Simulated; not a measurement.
In DFT-r²SCAN with PAW potentials, Li2NiO2 in the trigonal phase (P-3m1; Li on 2d, Ni on 1b, O on 2d) relaxes to a = 3.089 Å, c = 5.001 Å. Li has 4 nearest neighbours from 1.89 Å (tetrahedral); Ni has 6 nearest neighbours from 2.13 Å (octahedral). Its formation energy from the elements is -1.64 eV/atom, with no fitted shifts.

The Kohn–Sham gap is 2.74 eV (indirect). Electrons at the band edge weigh 1.4, 2.7, 15 mₑ (principal values). The magnetic state found is ferromagnetic. The net moment is 0.40 μB per atom.

The bulk modulus is 1240 kbar. Bader charges are Li +0.87, Ni +1.18, O -1.46 e.

The workflow started from a Materials Project entry (that database holds measured and hypothetical structures alike); the Crystallography Open Database copy checked does not list it. COD files the formula under space group No. 71. Whether it is the stable phase at ambient conditions was not checked. The cell was relaxed with r²SCAN under the symmetry of its start; its stability against distortions is not shown here. Spin order of the final state: ferromagnetic, the only order run, not a proven ground state. The cell computed holds one magnetic atom, so no antiferromagnetic order was within reach. Other orbital occupations within this spin state were not tried. No Hubbard U is applied. The references are the lowest solids computed at this level, not always the standard phases (solids in place of the gases).

Potentials: the later of the program's two PAW sets.
